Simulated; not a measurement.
CaF₂ (fluorite), conventional cell a = 5.420 Å, b = 5.420 Å, c = 5.420 Å, α = 90.00°, β = 90.00°, γ = 90.00°. The calculation uses the primitive cell of 3 atoms, to which meshes and values per cell refer.

This relaxed cell (volume V₀) is scaled evenly in all directions, its shape held. Symmetry pins the atoms to their sites.

Method: PBEsol (plane waves to 420 eV, PAW, scalar-relativistic). k mesh 9×9×9 (Γ-centred), Fermi-Dirac smearing 0.05 eV. E stands for the smeared free energy. Stress and pressure are positive under compression. CaF2 was relaxed with its symmetry unable to fall. The relaxation of CaF2 began in Pca2_1 and ended in this group. ΔE is measured from the relaxed starting cell.

### Question
Predict the ΔE (meV/atom) and P (GPa) at V/V₀ = 0.900, 0.920, 0.940, 0.960, 0.980, 1.020, 1.080, 1.100.

### Answer
```
V/V₀   ΔE (meV/atom)  P (GPa)
-----  -------------  -------
0.900           43.6     11.6
0.920           26.8      8.7
0.940           14.5      6.2
0.960            6.2      3.9
0.980            1.5      1.8
1.020            1.4     -1.6
1.080           19.8     -5.6
1.100           30.0     -6.6
```

(A scan under strain: stresses follow from slopes of the energy per volume, elastic moduli from its curvatures.)
